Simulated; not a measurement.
An unnamed-code run. Input:

Unnamed-code input:
```yaml
crystal:
  lattice:
    - [3.4716592914, -1.9393393991, 0.0]
    - [3.4716592914, 1.9393393991, 0.0]
    - [0.0, 0.0, 8.004504014]
  atoms:
    - { symbol: Cl, position: [0.6265634054, 0.3734365946, 0.3887690507] }
    - { symbol: Cl, position: [0.8734365946, 0.1265634054, 0.8887690507] }
    - { symbol: Cl, position: [0.1265634054, 0.8734365946, 0.1112309493] }
    - { symbol: Cl, position: [0.3734365946, 0.6265634054, 0.6112309493] }
kpoints:
  mp_grid: { grid: [8, 8, 4] }
  band_path:
    path:
      - [[0.0, 0.0, 0.0], [0.5, 0.5, 0.0], [0.3280141635, 0.6719858365, 0.0]]  # Γ-Y-F_0
      - [[-0.3280141635, 0.3280141635, 0.0], [0.0, 0.0, 0.0], [0.0, 0.0, 0.5], [-0.3280141635, 0.3280141635, 0.5]]  # Δ_0-Γ-Z-B_0
      - [[0.3280141635, 0.6719858365, 0.5], [0.5, 0.5, 0.5], [0.5, 0.5, 0.0]]  # G_0-T-Y
      - [[0.0, 0.0, 0.0], [0.0, 0.5, 0.0], [0.0, 0.5, 0.5], [0.0, 0.0, 0.5], [0.5, 0.5, 0.5]]  # Γ-S-R-Z-T
      - [VBM, CBM]
    npoints: 10
basis: { xc_grid: 2 }
hamiltonian:
  xc: pbesol
  pseudopotentials: { kind: paw }
scf:
  n_extra_bands: 8
  convergence: { dr2_threshold: 0.0000000001 }
  occupations: { method: fixed }
checkpoint: { write: static.run }
output:
  forces: true
  stress: true
  eigenvalues: true
  cutoff_correction: 700 eV
  dos:
    e_range: [-15.0, 12.0]
    de: 0.05
    nscf_kmesh: { grid: [12, 12, 6] }
    projected: { site_lists: { cell: [Cl] } }
```

Output (shortened):

```
Pseudopotentials: kind: paw
Pseudopotential: Cl, paw, valence charge 7
Functional definition: PBEsol
Crystal: 4 atoms, lattice volume = 107.784 Å³
Basis set: ecut = 420 eV, 2123 PW (Γ), exchange–correlation on 54×54×108 points (8 copies of the dense FFT grid, shifted against one another)
Bands: 22, of which v1, the nominal top of the filled ones, is band 14 counted from 1 (13 counted from 0)
Symmetry: 8 space group operations
Space group: Cmce (ITA 64), of the structure as read, at distance tolerance 4.8e-5 Å
k-points: 63 of 256
PAW frozen core: Cl, regenerated for the run's functional, and the local potential with it
Initial wavefunctions: pseudopotential atomic-orbital guess
Eigensolver: davidson
Functional: x = pbesol(κ = 0.804, μ = 0.12345679012345678), c = pbesol(β = 0.046)
SCF iter   1: F=—  HF=-4243.249564 eV  |F-HF|=—  |Δ(HF+E_count)|=         —  Δρ=3.77e-3  dr2=1.40e-2  ethr=1.77e-3  ⟨swp⟩=4.6  Hψ=6163  notcnv=0  defer=378
all-band conjugate gradients solve this SCF's bands
preconditioner: auto → Resta (q_TF=auto, 2.179 Å⁻¹)
SCF iter   2: F=—  HF=-4243.247129 eV  |F-HF|=—  |Δ(HF+E_count)|=   2.44e-3  Δρ=1.83e-3  dr2=3.09e-3  ethr=4.99e-5  ⟨swp⟩=2.8  Hψ=2774  notcnv=0  defer=378
SCF iter   3: F=—  HF=-4243.247023 eV  |F-HF|=—  |Δ(HF+E_count)|=   1.06e-4  Δρ=3.29e-4  dr2=1.14e-4  ethr=1.10e-5  ⟨swp⟩=2.9  Hψ=2166  notcnv=0  defer=378
SCF iter   4: F=—  HF=-4243.247052 eV  |F-HF|=—  |Δ(HF+E_count)|=   2.93e-5  Δρ=1.06e-4  dr2=9.93e-6  ethr=4.06e-7  ⟨swp⟩=2.3  Hψ=1795  notcnv=0  defer=368
SCF iter   5: F=—  HF=-4243.247077 eV  |F-HF|=—  |Δ(HF+E_count)|=   2.41e-5  Δρ=2.01e-5  dr2=3.93e-7  ethr=3.55e-8  ⟨swp⟩=2.4  Hψ=1993  notcnv=0  defer=223
SCF iter   6: F=—  HF=-4243.247078 eV  |F-HF|=—  |Δ(HF+E_count)|=   1.22e-6  Δρ=3.63e-6  dr2=9.60e-9  ethr=1.40e-9  ⟨swp⟩=2.0  Hψ=1933  notcnv=0  defer=208
SCF iter   7: F=—  HF=-4243.247078 eV  |F-HF|=—  |Δ(HF+E_count)|=   3.74e-8  Δρ=4.59e-7  dr2=1.78e-10  ethr=3.43e-11  ⟨swp⟩=2.0  Hψ=2037  notcnv=0  defer=208
SCF iter   8: F=-4243.247078 eV  HF=-4243.247078 eV  |F-HF|=1.00e-11  |Δ(HF+E_count)|=  3.36e-10  Δρ=1.02e-7  dr2=1.27e-11  ethr=1.00e-12  ⟨swp⟩=10.6  Hψ=8179  notcnv=0
SCF 1 converged in 8 iterations: F = -4243.247078 eV  dr2 = 1.27e-11
NSCF: frozen V_eff on 52 k-points
NSCF: frozen V_eff on 52 k-points
NSCF: frozen V_eff on 52 k-points
NSCF: frozen V_eff on 52 k-points
NSCF: frozen V_eff on 11 k-points
NSCF: frozen V_eff on 15 k-points
NSCF: frozen V_eff on 7 k-points
NSCF: frozen V_eff on 5 k-points
NSCF: frozen V_eff on 125 k-points
NSCF: frozen V_eff on 172 k-points
SCF converged after 8 iterations
Free energy (F): -4243.247078 eV
Harris-Foulkes:  -4243.247078 eV  (|F-HF|=1.00e-11)
Internal energy: -4243.247078 eV  (E = F + TS)
E sigma→0 (E₀):  -4243.247078 eV
Estimated correction to a cutoff of 700 eV: -0.001051 eV
Fermi energy:    1.218354 eV
--- Per-component energies (eV) ---
  E_band       = -134.628061
  E_kinetic    = 637.358421
  E_local      = -1077.084755  (includes V_loc(G=0)·N_el)
  E_nonlocal   = 116.567148
  E_hartree    = 328.049471
  E_xc         = -419.867082
  E_vxc        = -480.021035  (∫ρ·V_xc dr)
  E_paw        = -2565.576356  (= ΣΔE_a)
  E_vpaw       = 12.452802  (= ΣTr[D̂ρ^β])
  E_aug_tail   = 0.000384  (compensation charges beyond the density's cutoff)
  E_ewald      = -1263.008038
  E_core_change = 0.313728  (= ΣΔE_core)
  E_smearing   =  0.000000  (= −TS)
  E_closure    = 0.000000  (closes the sum)
  Σ components = -4243.247078   (vs F -4243.247078, Δ=0.00e0)
  [band-id]    e_kinetic+e_local+e_nonlocal+2·e_hartree+e_vxc+e_vpaw+e_augmentation_tail = -134.628092   (vs E_band -134.628061, Δ=-3.10e-5)
--- Forces (eV/Å), atoms counted from 1 ---
  atom   1  Cl     0.00000000     0.00002590    -0.00019343
  atom   2  Cl     0.00000000    -0.00002590    -0.00019343
  atom   3  Cl     0.00000000     0.00002590     0.00019343
  atom   4  Cl     0.00000000    -0.00002590     0.00019343
  max |Σ_I F_I| component: 1.04e-17 eV/Å
--- Stress (GPa, compression-positive) ---
        0.000347       0.000000       0.000000
        0.000000      -0.001237       0.000000
        0.000000       0.000000       0.004193
  P = ⅓ Tr σ = 0.0011 GPa (0.011 kbar)
  The stress holds the Pulay correction. Without it, at fixed plane waves, as pw.x and ABINIT print it: P = -0.0013 GPa
  The stress includes an estimate of the error left by incomplete SCF convergence (largest component 0.0000 GPa).
--- Band table (eV; the first three rows and the last of 63) ---
  k-point 0: bands = ["-15.6918", "-15.2327", "-12.0723", "-10.8414", "-4.7819", "-3.0785", "-1.5121", "-1.5064", "-1.2795", "-1.1660", "0.0127", "0.7307", "0.7439", "1.2184", "3.2377", "4.2316", "7.5564", "8.0197", "9.1910", "10.4178", "11.9177", "11.9789"]
  k-point 1: bands = ["-15.6356", "-15.3141", "-11.8942", "-11.0311", "-4.5515", "-3.3856", "-1.4641", "-1.4059", "-1.2256", "-1.1357", "-0.0182", "0.5725", "0.8117", "1.1544", "3.3464", "4.0390", "7.7235", "8.1118", "9.4973", "10.3221", "11.8765", "11.9172"]
  k-point 2: bands = ["-15.4870", "-15.4870", "-11.4683", "-11.4683", "-3.9959", "-3.9959", "-1.3532", "-1.3532", "-1.1718", "-1.1718", "0.1911", "0.1911", "0.9913", "0.9913", "3.6536", "3.6536", "8.0295", "8.0295", "10.1281", "10.1281", "11.7455", "11.7455"]
  k-point 62: bands = ["-15.3491", "-15.3491", "-11.3688", "-11.3688", "-3.9546", "-3.9546", "-2.6612", "-2.6612", "-1.3413", "-1.3413", "0.1291", "0.1291", "0.3612", "0.3612", "3.6396", "3.6396", "9.9797", "9.9797", "10.6207", "10.6207", "11.2175", "11.2175"]…
  band table: 22 of 22 bands, residual norms ≤ 1.0e-3 eV
```

Cost: roughly 70 core-seconds on shared cores.

The PBEsol relaxation kept the symmetry of its start. The substance is a gas or liquid at ambient conditions; this is its low-temperature solid. A crystal of weakly bound units computed without a dispersion correction: the cell and the soft elastic constants depend strongly on that.

Potentials: the later of the program's two PAW sets.

The unnamed code is a plane-wave DFT program.
